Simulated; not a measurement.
An input:

Input:
```yaml
crystal:
  lattice:
    - [-2.6886109766, 2.6886109766, 5.2202364815]
    - [2.6886109766, -2.6886109766, 5.2202364815]
    - [2.6886109766, 2.6886109766, -5.2202364815]
  atoms:
    - { symbol: Sn, position: [0.75, 0.25, 0.5] }
    - { symbol: Sn, position: [0.0, 0.0, 0.0] }
    - { symbol: S, position: [0.875, 0.845863547, 0.470863547] }
    - { symbol: S, position: [0.154136453, 0.625, 0.029136453] }
    - { symbol: S, position: [0.375, 0.404136453, 0.529136453] }
    - { symbol: S, position: [0.595863547, 0.125, 0.970863547] }
kpoints:
  mp_grid: { grid: [7, 7, 7] }
  band_path:
    path:
      - [[0.0, 0.0, 0.0], [0.0, 0.0, 0.5], [0.25, 0.25, 0.25], [0.0, 0.5, 0.0], [0.0, 0.0, 0.0], [0.5, 0.5, -0.5], [0.3163155825, 0.6836844175, -0.3163155825]]  # Γ-X-P-N-Γ-M-S
      - [[-0.3163155825, 0.3163155825, 0.3163155825], [0.0, 0.0, 0.0]]  # S_0-Γ
      - [[0.0, 0.0, 0.5], [-0.132631165, 0.132631165, 0.5]]  # X-R
      - [[0.5, 0.5, -0.132631165], [0.5, 0.5, -0.5]]  # G-M
      - [VBM, CBM]
    npoints: 12
basis: { xc_grid: 2 }
hamiltonian:
  xc: lda
  pseudopotentials: { kind: paw }
scf:
  n_extra_bands: 12
  convergence: { dr2_threshold: 0.0000000001 }
  occupations: { method: fixed }
checkpoint: { write: static.run }
output:
  forces: true
  stress: true
  eigenvalues: true
  cutoff_correction: 700 eV
  dos:
    e_range: [-15.0, 12.0]
    de: 0.05
    nscf_kmesh: { grid: [11, 11, 11] }
    projected: { site_lists: { cell: [S, Sn] } }
```

Q: How many symmetry operations and irreducible k-points will the run report?

A: 8 operations, 40 of 343 k-points.

Q: With a cutoff of 420 eV, how many plane waves at Γ?

A: 2921.

It took about 2.2 core-minutes (a rough figure) on shared server cores.

Space group I-42d. The workflow started from a Materials Project entry (that database holds measured and hypothetical structures alike); the Crystallography Open Database copy checked does not list it. It is not the phase usual at ambient conditions (space group No. 164). The LDA relaxation kept the symmetry of its start; of distortions, only those at the zone centre were tested. Scalar-relativistic: spin–orbit coupling is off unless named, which matters more the heavier the elements.

Potentials: the later of the program's two PAW sets.

The program is a plane-wave DFT code.
